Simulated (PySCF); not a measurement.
## What different calculations give for H3O4P (SMILES O=P(O)(O)O)

| quantity | value | level | conditions |
|---|---|---|---|
| highest occupied level | -10.59 eV | M06-2X/def2-TZVP, PySCF | [1] |
| highest occupied level | -7.18 eV | PBE/def2-TZVP, PySCF | [1] |
| highest occupied level | -7.16 eV | PBE/def2-TZVP, PySCF | [2] |
| highest occupied level | -7.54 eV | r2SCAN/def2-TZVP, PySCF | [2] |
| orbital gap | 11.37 eV | M06-2X/def2-TZVP, PySCF | [1] |
| orbital gap | 6.41 eV | PBE/def2-TZVP, PySCF | [1] |
| orbital gap | 6.42 eV | PBE/def2-TZVP, PySCF | [2] |
| orbital gap | 7.50 eV | r2SCAN/def2-TZVP, PySCF | [2] |

[1] gas phase, geometry TPSSh-D3(BJ)/def2-SVP. [2] gas phase, geometry B3LYP-D3(BJ)/def2-SVP.

Levels differ between rows, so values are not all on one footing.
